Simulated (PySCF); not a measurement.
A molecule has these computed properties:

- dipole moment (r2SCAN/def2-TZVP, PySCF; gas phase, geometry B3LYP-D3(BJ)/def2-SVP) = 2.14 D
- mean static polarisability (r2SCAN/def2-TZVP, PySCF; gas phase, geometry B3LYP-D3(BJ)/def2-SVP) = 57.4 bohr³
- highest occupied level (r2SCAN/def2-TZVP, PySCF; gas phase, geometry B3LYP-D3(BJ)/def2-SVP) = -7.20 eV
- orbital gap (PBE/def2-TZVP, PySCF; gas phase, geometry B3LYP-D3(BJ)/def2-SVP) = 5.11 eV
- dipole moment (PBE/def2-TZVP, PySCF; gas phase, geometry B3LYP-D3(BJ)/def2-SVP) = 2.01 D
- orbital gap (r2SCAN/def2-TZVP, PySCF; gas phase, geometry B3LYP-D3(BJ)/def2-SVP) = 5.61 eV
- highest occupied level (PBE/def2-TZVP, PySCF; gas phase, geometry B3LYP-D3(BJ)/def2-SVP) = -6.87 eV
- mean static polarisability (PBE/def2-TZVP, PySCF; gas phase, geometry B3LYP-D3(BJ)/def2-SVP) = 58.7 bohr³

Q: To which candidate do these values belong?
A) C2H3Br2Cl (SMILES CC(Cl)(Br)Br)
B) CBr2ClF (SMILES FC(Cl)(Br)Br)
C) CH6F2Si3 (SMILES F[Si@@H]1C[Si@H](F)[SiH2]1)
D) C2H4BrCl (SMILES C[C@@H](Cl)Br)

A: D, C2H4BrCl (SMILES C[C@@H](Cl)Br). The others differ: CH6F2Si3 (SMILES F[Si@@H]1C[Si@H](F)[SiH2]1) has mean static polarisability 93.5 bohr³ (PBE/def2-TZVP, PySCF; gas phase, geometry PBE0-D3(BJ)/def2-SVP) and dipole moment 2.54 D (PBE/def2-TZVP, PySCF; gas phase, geometry PBE0-D3(BJ)/def2-SVP); CBr2ClF (SMILES FC(Cl)(Br)Br) has dipole moment 0.25 D (PBE/def2-TZVP, PySCF) and orbital gap 4.02 eV (PBE/def2-TZVP, PySCF); C2H3Br2Cl (SMILES CC(Cl)(Br)Br) has mean static polarisability 77.4 bohr³ (r2SCAN/def2-TZVP, PySCF) and mean static polarisability 79.2 bohr³ (PBE/def2-TZVP, PySCF).
